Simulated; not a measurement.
# Is this LaAl₆B stable against decomposition?

All numbers below come from DFT PBE, scalar-relativistic, plane waves, PAW. Settings: cutoff 420 eV, Γ-centred meshes spaced at most about 0.3 Å⁻¹, and about 0.25 Å⁻¹ or finer for metals (2π included), Gaussian smearing. No spin polarisation.

The zero of energy is the elements' standard structures at the same level; no fitted shifts are applied.

All energies are static (0 K, no zero-point motion).

The competitors are the elements and 10 reference phases of this chemical system (from databases or known types, among them La16Al13, La3Al, La3Al11, LaAl, LaAl2, LaAl3, LaB4, LaB6), relaxed at the same level; other known phases may be missing.

The candidate was reached from: CsBiF6 type (R-3).

```xyz
8
Lattice="4.3594 2.5169 2.2330 -4.3594 2.5169 2.2330 0.0000 -5.0338 2.2330" Properties=species:S:1:pos:R:3 pbc="T T T"
La    0.0000    0.0000    0.0000
Al   -0.9386    1.8839    4.1883
Al   -1.1622   -1.7548    4.1883
Al    2.1009   -0.1291    4.1883
Al    0.9386   -1.8839    2.5106
Al    1.1622    1.7548    2.5106
Al   -2.1009    0.1291    2.5106
B     0.0000    0.0000    3.3495
```

Question: Where does it stand against these competitors?

Answer: Not stable. Its formation energy is -0.053 eV/atom. The lowest competing mixture at this composition is this:

```
  phase      space group             source  share of atoms  ΔE_f (eV/atom)
     Al                -            element          0.3681           0.000
La3Al11    Immm (No. 71)  Materials Project          0.4861          -0.390
   LaB6  Pm-3m (No. 221)  Materials Project          0.1458          -0.560
```

The mixture lies at -0.271 eV/atom, and the candidate lies 0.22 eV/atom above it. The candidate matches no cell in the subsets of the Crystallography Open Database and the Materials Project at hand. A phase this far over the hull is unlikely to be made.
